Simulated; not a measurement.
A run, started spin-polarised from moments set by site (not listed); it ended ferromagnetic. Input:

Input:
```yaml
crystal:
  lattice:
    - [6.2644468094, 0.0, 0.0]
    - [-3.1322234047, 5.4251700776, 0.0]
    - [0.0, 0.0, 4.9849572003]
  atoms:
    - { symbol: Cs, position: [0.6666666667, 0.3333333333, 0.7028038508] }
    - { symbol: Cs, position: [0.3333333333, 0.6666666667, 0.2971961492] }
    - { symbol: Tc, position: [0.0, 0.0, 0.0] }
    - { symbol: F, position: [0.1495897128, 0.8504102872, 0.7842214938] }
    - { symbol: F, position: [0.8504102872, 0.1495897128, 0.2157785062] }
    - { symbol: F, position: [0.1495897128, 0.2991794257, 0.7842214938] }
    - { symbol: F, position: [0.8504102872, 0.7008205743, 0.2157785062] }
    - { symbol: F, position: [0.7008205743, 0.8504102872, 0.7842214938] }
    - { symbol: F, position: [0.2991794257, 0.1495897128, 0.2157785062] }
kpoints:
  mp_grid: { grid: [5, 5, 5] }
hamiltonian:
  xc: r2scan
  pseudopotentials: { kind: paw }
magnetization: { spin_polarized: true }
scf:
  occupations: { method: gaussian, width: 0.02 }
output:
  optics: { e_range: [0.0, 15.0], de: 0.05, sigma: 0.1, bands: { spectra_wanted_up_to: 12 eV } }
```

Output (shortened):

```
output.optics: the spectra are integrated over the Brillouin zone by k·p interpolation around the k-points, where levels, occupations, output.optics.sigma and …
Pseudopotential: Cs, paw, valence charge 9
Pseudopotential: Tc, paw, valence charge 15
Pseudopotential: F, paw, valence charge 7
Functional definition: r2SCAN
Crystal: 9 atoms, lattice volume = 169.417 Å³
Basis set: ecut = 500 eV, 4339 PW (Γ), exchange–correlation on 192×192×160 points (64 copies of the dense FFT grid, shifted against one another)
Bands: 48, of which v1, the nominal top of the filled ones, is band 38 counted from 1 (37 counted from 0)
Symmetry: 12 space group operations
Space group: P-3m1 (ITA 164), of the structure as read, at distance tolerance 5.5e-5 Å
k-points: 19 of 125
SCF iter   1: F=—  HF=-21653.329937 eV  |F-HF|=—  |Δ(HF+E_count)|=         —  Δρ=6.62e-2 (↑6.62e-2 ↓6.32e-2)  dr2=2.43e1  dr2_τ=3.13e-1  dr2_m=3.77e-1  M=3.000 μB ∫|m|=3.080 μB  β_m=1.00  ethr=3.10e-3  ⟨swp⟩=7.4  Hψ=7516  notcnv=0
Mixer restart at iter 1: flushing history
preconditioner: auto → Resta (q_TF=auto, 2.382 Å⁻¹)
spin=Collinear: Resta preconditioning applied to the charge; magnetization (m = ρ↑ − ρ↓) channel mixes plain (no charge-response kernel on spin).
SCF iter   2: F=—  HF=-21646.175405 eV  |F-HF|=—  |Δ(HF+E_count)|=    7.15e0  Δρ=2.52e-2 (↑2.52e-2 ↓2.40e-2)  dr2=5.25e0  dr2_τ=1.16e-1  dr2_m=2.52e-2  M=3.000 μB ∫|m|=3.089 μB  β_m=1.00  ethr=3.10e-3  ⟨swp⟩=3.0  Hψ=4023  notcnv=0  defer=162  κ⁻¹=1.0e0(r=1)
SCF iter   3: F=—  HF=-21646.038525 eV  |F-HF|=—  |Δ(HF+E_count)|=   1.37e-1  Δρ=1.19e-2 (↑1.07e-2 ↓1.19e-2)  dr2=1.49e0  dr2_τ=7.00e-3  dr2_m=2.64e-3  M=3.000 μB ∫|m|=3.095 μB  β_m=1.00  ethr=3.10e-3  ⟨swp⟩=3.0  Hψ=3163  notcnv=0  defer=159  κ⁻¹=3.9e-2(r=2)
SCF iter   4: F=—  HF=-21647.611856 eV  |F-HF|=—  |Δ(HF+E_count)|=    1.57e0  Δρ=7.85e-3 (↑7.55e-3 ↓7.85e-3)  dr2=8.49e-1  dr2_τ=2.93e-3  dr2_m=1.22e-3  M=3.000 μB ∫|m|=3.096 μB  β_m=1.00  ethr=1.99e-3  ⟨swp⟩=2.3  Hψ=2376  notcnv=0  defer=159  κ⁻¹=7.4e-3(r=3)
SCF iter   5: F=—  HF=-21648.555689 eV  |F-HF|=—  |Δ(HF+E_count)|=   9.44e-1  Δρ=4.42e-3 (↑4.15e-3 ↓4.42e-3)  dr2=1.46e-1  dr2_τ=2.24e-3  dr2_m=1.02e-3  M=3.000 μB ∫|m|=3.108 μB  β_m=1.00  ethr=1.13e-3  ⟨swp⟩=3.4  Hψ=3488  notcnv=0  defer=159  κ⁻¹=6.6e-4(r=4)
SCF iter   6: F=—  HF=-21648.494207 eV  |F-HF|=—  |Δ(HF+E_count)|=         —  Δρ=2.22e-3 (↑2.22e-3 ↓2.06e-3)  dr2=2.41e-2  dr2_τ=7.05e-4  dr2_m=4.17e-4  M=3.000 μB ∫|m|=3.106 μB  β_m=1.00  ethr=1.95e-4  ⟨swp⟩=3.1  Hψ=3138  notcnv=0  defer=164
Mixer restart at iter 6: flushing history
SCF iter   7: F=—  HF=-21648.520939 eV  |F-HF|=—  |Δ(HF+E_count)|=   2.67e-2  Δρ=1.54e-3 (↑1.54e-3 ↓1.53e-3)  dr2=1.42e-2  dr2_τ=2.90e-4  dr2_m=3.11e-5  M=3.000 μB ∫|m|=3.106 μB  β_m=1.00  ethr=3.22e-5  ⟨swp⟩=2.0  Hψ=2059  notcnv=0  defer=164  κ⁻¹=1.0e0(r=1)
SCF iter   8: F=—  HF=-21648.553741 eV  |F-HF|=—  |Δ(HF+E_count)|=   3.28e-2  Δρ=6.87e-4 (↑5.97e-4 ↓6.87e-4)  dr2=4.03e-3  dr2_τ=2.58e-5  dr2_m=2.27e-5  M=3.000 μB ∫|m|=3.107 μB  β_m=1.00  ethr=1.90e-5  ⟨swp⟩=2.8  Hψ=3130  notcnv=0  defer=164  κ⁻¹=2.0e-2(r=2)
SCF iter  23: F=-21648.557215 eV  HF=-21648.557215 eV  |F-HF|=7.28e-12  |Δ(HF+E_count)|=  1.09e-11  Δρ=1.16e-8 (↑1.16e-8 ↓1.08e-8)  dr2=5.10e-13  dr2_τ=1.70e-14  dr2_m=1.83e-15  M=3.000 μB ∫|m|=3.107 μB  ethr=1.00e-12  ⟨swp⟩=10.7  Hψ=6917  notcnv=0
SCF 1 converged in 23 iterations: F = -21648.557215 eV  dr2 = 5.10e-13
NSCF: frozen V_eff on 19 k-points
Optics k sum: 0 of 19 k-points
Optics k sum: 1 of 19 k-points
Optics k sum: 2 of 19 k-points
Optics k sum: 3 of 19 k-points
Optics k sum: 4 of 19 k-points
Optics k sum: 5 of 19 k-points
Optics k sum: 6 of 19 k-points
Optics k sum: 7 of 19 k-points
Optics k sum: 8 of 19 k-points
Optics k sum: 9 of 19 k-points
Optics k sum: 10 of 19 k-points
Optics k sum: 11 of 19 k-points
Optics k sum: 12 of 19 k-points
Optics k sum: 13 of 19 k-points
Optics k sum: 14 of 19 k-points
Optics k sum: 15 of 19 k-points
Optics k sum: 16 of 19 k-points
Optics k sum: 17 of 19 k-points
Optics k sum: 18 of 19 k-points
Optics k sum: 19 of 19 k-points
Optics k sum: 0 of 19 k-points
Optics k sum: 1 of 19 k-points
Optics k sum: 2 of 19 k-points
Optics k sum: 3 of 19 k-points
Optics k sum: 4 of 19 k-points
Optics k sum: 5 of 19 k-points
Optics k sum: 6 of 19 k-points
Optics k sum: 7 of 19 k-points
Optics k sum: 8 of 19 k-points
Optics k sum: 9 of 19 k-points
Optics k sum: 10 of 19 k-points
Optics k sum: 11 of 19 k-points
Optics k sum: 12 of 19 k-points
Optics k sum: 13 of 19 k-points
Optics k sum: 14 of 19 k-points
Optics k sum: 15 of 19 k-points
Optics k sum: 16 of 19 k-points
Optics k sum: 17 of 19 k-points
Optics k sum: 18 of 19 k-points
Optics k sum: 19 of 19 k-points
output.optics treated this state as an insulator …
output.optics: what the bands over the 80 summed would add to eps1, eps2 and the energy-loss function is held between a lower and an upper bound (11 Lanczos …
Stability not checked (another_mixer)
SCF converged after 23 iterations
Magnetization: 3.0000 μB (39.0000 up, 36.0000 down)
Absolute magnetization: 3.1142 μB (∫|ρ↑−ρ↓|, with the PAW one-centre terms)
Spin contamination: 0.0077 ħ² per cell (⟨S²⟩ above its minimum at these occupations)
Per-site moments (μB) at R_I (Å): [(-0.0003458378708508691, 1.2958658663107194), (-0.00034583787085099504, 1.2958658663107194), (1.732617762415371, 0.8032071877385885), (0.06874935673189769, 0.8032071877385887), (0.0687493567318976, 0.8032071877385886), …
Free energy (F): -21648.557215 eV
Harris-Foulkes:  -21648.557215 eV  (|F-HF|=7.28e-12)
Internal energy: -21648.557215 eV  (E = F + TS)
E sigma→0 (E₀):  -21648.557215 eV
Fermi energy:    5.747729 eV
--- Per-component energies (eV) ---
  E_band       = -646.521071
  E_kinetic    = 2151.050725
  E_local      = -7396.443981  (includes V_loc(G=0)·N_el)
  E_nonlocal   = 782.045313
  E_hartree    = 2803.669981
  E_xc         = -1035.050060
  E_vxc        = -1303.315074  (∫ρ·V_xc dr)
  E_paw        = -14698.562961  (= ΣΔE_a)
  E_vpaw       = -573.784356  (= ΣTr[D̂ρ^β])
  E_aug_tail   = 0.006251  (compensation charges beyond the density's cutoff)
  E_vtau       = 86.580075  (kinetic-family band-sum trace: ∫τ·v_τ [+ j·A + Jᵃ·Aᵃ] dr)
  E_ewald      = -4254.940351
  E_core_change = -0.332132  (= ΣΔE_core)
  E_smearing   =  0.000000  (= −TS)
  E_closure    = 0.000000  (closes the sum)
  Σ components = -21648.557215   (vs F -21648.557215, Δ=0.00e0)
  [band-id]    e_kinetic+e_local+e_nonlocal+2·e_hartree+e_vxc+e_vpaw+e_augmentation_tail+e_vtau = -646.521084   (vs E_band -646.521071, Δ=-1.27e-5)
--- Band table (eV; the first three rows and the last of 38) ---
  k-point 0 ↑: bands = ["-66.1153", "-37.5253", "-37.5253", "-37.5004", "-19.6462", "-19.3605", "-19.3605", "-19.1059", "-19.1059", "-19.0437", "-15.6512", "-15.5853", "-2.9759", "-2.9759", "-2.6826", "-2.1536", "-2.1536", "-2.0018", "-1.6602", "-1.6602", …
  k-point 1 ↑: bands = ["-66.1153", "-37.5253", "-37.5253", "-37.5005", "-19.6236", "-19.3689", "-19.3689", "-19.0968", "-19.0968", "-19.0650", "-15.6534", "-15.5866", "-2.9247", "-2.9247", "-2.6008", "-2.3358", "-2.3358", "-2.1966", "-1.6245", "-1.6245", …
  k-point 2 ↑: bands = ["-66.1153", "-37.5253", "-37.5253", "-37.5006", "-19.5827", "-19.3813", "-19.3813", "-19.1039", "-19.0831", "-19.0831", "-15.6570", "-15.5885", "-2.7935", "-2.7935", "-2.5867", "-2.5867", "-2.4846", "-2.3991", "-1.6896", "-1.6896", …
  k-point 18 ↓: bands = ["-63.8162", "-35.0444", "-35.0444", "-34.9382", "-19.4063", "-19.2564", "-19.2437", "-18.9310", "-18.9157", "-18.8987", "-15.6465", "-15.6318", "-2.7202", "-2.6902", "-2.5043", "-2.1758", "-2.1344", "-2.0483", "-1.3135", "-1.2453", …
```

Cost: very roughly 14 core-minutes on shared cores.

The first step of the workflow began from a Materials Project structure, measured or hypothetical; the Crystallography Open Database files this formula in space group No. 164, but the cells were not matched. Whether it is the stable phase at ambient conditions was not checked. The r²SCAN relaxation kept the symmetry of its start; whether a distortion lowers the energy is not shown. The final state is ferromagnetic, chosen from 5 collinear starts compared on coarse meshes (ties went to the first, and starts can fall back to one state), not a proven ground state. Other orbital occupations within this spin state were not tried. No Hubbard U is applied. Scalar-relativistic: spin–orbit coupling is off unless named, which matters more the heavier the elements.

Potentials: the later of the program's two PAW sets.

The program is a plane-wave DFT code.
